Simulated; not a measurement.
Relaxed Mg$_{2}$Si (antifluorite type, space group Fm-3m):

```yaml
crystal:
  lattice:
    - [0.00000, 3.18221, 3.18221]
    - [3.18221, 0.00000, 3.18221]
    - [3.18221, 3.18221, 0.00000]
  atoms:
    - { symbol: Si, position: [0.00000, 0.00000, 0.00000] }
    - { symbol: Mg, position: [0.25000, 0.25000, 0.25000] }
    - { symbol: Mg, position: [0.75000, 0.75000, 0.75000] }
```

In this cell atom 1 (Si, nearest neighbour Mg at 2.756 Å; its periodic images, 4.5 Å or more away, move with it) is moved by u·(1.000, 0.000, 0.000) + v·(0.000, 0.000, 1.000); the rest is frozen.

These are PBE (plane waves to 420 eV, PAW, scalar-relativistic) values and carry that method's errors. k mesh 7×7×7 (Γ-centred), Fermi-Dirac smearing 0.05 eV. Fu and Fv are the components of the force on the atom. Mg2Si was relaxed with its symmetry unable to fall. The PAW data are the program's earlier set.

```csv
Fu (eV/Å),u = -0.410,u = -0.205,u = 0.000,u = 0.205,u = 0.410
v = -0.410,2.79,1.45,0.00,-1.45,-2.79
v = -0.205,?,1.10,0.00,-1.10,?
v = 0.000,1.90,0.99,0.00,-0.99,-1.90
v = 0.205,?,1.10,0.00,-1.10,?
v = 0.410,2.79,1.45,0.00,-1.45,-2.79
```

Problem. Complete the blanks.

Solution. 
- v = -0.205, u = -0.410: 2.13
- v = -0.205, u = 0.410: -2.13
- v = 0.205, u = -0.410: 2.13
- v = 0.205, u = 0.410: -2.13

(For displaced atoms, the force is minus the slope of the energy, and its curvature is a force constant, which sets phonon frequencies.)
